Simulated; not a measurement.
Te₂Mo in space group Pnnm (No. 58; Mo on 2a, Te on 4g), the unnamed program at the PBE level (PAW), all energies at zero smearing, with the estimated change up to a 700 eV cutoff added, with one set of potentials and settings (totals compare only within such a set). Cell of 6 atoms (2 Mo, 4 Te): -37832.411 eV.

```tsv
element	reference phase	E (eV/atom)
Mo	Im-3m, 1 atoms in the cell	-4956.0212
Te	P3_221, 3 atoms in the cell	-6979.9590
```

Formation energy per atom, worked out: (-37832.411 − 2×(-4956.0212) − 4×(-6979.9590))/6 = -0.089 eV/atom (-9 kJ per mol of atoms), at 0 K, without zero-point energy or fitted corrections.

A made-up cell: these elements were put on the sites of a structure type; neither database checked (COD, Materials Project) lists it. It is not the phase usual at ambient conditions (space group No. 194). The cell was relaxed with PBE under the symmetry of its start; its stability against distortions is not shown here. No spin polarisation was allowed. The references are the lowest solids computed at this level, not always the standard phases. Spin–orbit coupling is left out wherever it is not named.

Potentials: the later of the program's two PAW sets.
